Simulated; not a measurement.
hypothetical TeO2 (fluorite)

Space group Fm-3m (No. 225); a = 5.3237 Å, b = 5.3237 Å, c = 5.3237 Å, α = 90.00°, β = 90.00°, γ = 90.00°

| atom | site | symmetry | x | y | z |
|---|---|---|---|---|---|
| Te | 4a | m-3m | 0.0000 | 0.0000 | 0.0000 |
| O | 8c | -43m | 0.2500 | 0.2500 | 0.2500 |
(The calculation used a cell of 3 atoms; values per cell refer to that cell.)

Grid over V/V₀ and (c/a)/(c/a)₀, subscript 0 meaning the relaxed cell; the conventional c axis lies along z; no internal relaxation.

Method: PBEsol (plane waves to 420 eV, PAW, scalar-relativistic). k mesh 11×11×11 (Γ-centred), Fermi-Dirac smearing 0.05 eV. Stress and pressure are positive under compression. Spin-orbit coupling is left out, though Te is heavy. TeO2 was placed on the fluorite prototype; in this space group it isn't among the measured cells at hand, so it is a hypothetical phase, unless it forms under other conditions; the measured ambient cells at hand have space group No. 19 or 61 or 92. TeO2 was relaxed with its symmetry unable to fall.

Estimate the P (GPa) for all points of the grid V/V₀ = 0.960, 0.973, 0.987, 1.000, 1.013, 1.027, 1.040 by (c/a)/(c/a)₀ = 0.880, 0.920, 0.960, 1.000, 1.040, 1.080, 1.120.

P (GPa), with V/V₀ across and (c/a)/(c/a)₀ down:

```tsv
(c/a)/(c/a)₀ \ V/V₀	0.960	0.973	0.987	1.000	1.013	1.027	1.040
0.880	8.5	5.6	3.0	0.6	-1.7	-3.8	-5.8
0.920	8.1	5.3	2.7	0.2	-2.1	-4.2	-6.1
0.960	8.0	5.1	2.5	0.1	-2.2	-4.3	-6.3
1.000	7.9	5.1	2.5	0.0	-2.3	-4.4	-6.4
1.040	8.0	5.1	2.5	0.0	-2.2	-4.4	-6.3
1.080	8.1	5.2	2.6	0.2	-2.1	-4.2	-6.2
1.120	8.2	5.4	2.8	0.3	-2.0	-4.1	-6.0
```

(Under strain, the slope of the energy per volume gives the stress and its curvature an elastic modulus.)
